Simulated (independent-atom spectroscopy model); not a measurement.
**HPbBrO: core-loss edges**

Material: HPbBrO, density 6.673 g/cm³ (from a cell in the Crystallography Open Database). Simulated for a thin specimen: atoms × partial cross section (first Born approximation, Dirac-Hartree-Slater continuum), single scattering, no white lines or giant resonances. Listed are K, p, d and f edges from 35 to 3200 eV; where a pair is split by more than 0.35 of the window only the lower edge is given, and overlap of windows is ignored.

Conditions: 200 keV beam, collection semi-angle 20 mrad, window 100 eV.

```tsv
edge (eV)	assignment	relative intensity	cross section (b)
69	Br M4,5	100.0	114000
83	Pb O2,3	41.8	47700
137	Pb N6,7	14.2	16200
182	Br M2,3	8.3	9440
412	Pb N4,5	2.0	2290
532	O K	1.5	1750
644	Pb N3	0.55	625
1550	Br L3	0.28	325
2484	Pb M5	0.13	147
3066	Pb M3	0.025	28.8
```

**Question.** How do the shares of the listed intensity compare with the atomic fractions?

**Answer.** Br: 64.3 % of the intensity, 25.0 % of the atoms; Pb: 34.8 % of the intensity, 25.0 % of the atoms; O: 0.9 % of the intensity, 25.0 % of the atoms. Partial cross sections fall steeply with edge energy. No peak is listed for H (not excited, outside the range or under the cut).
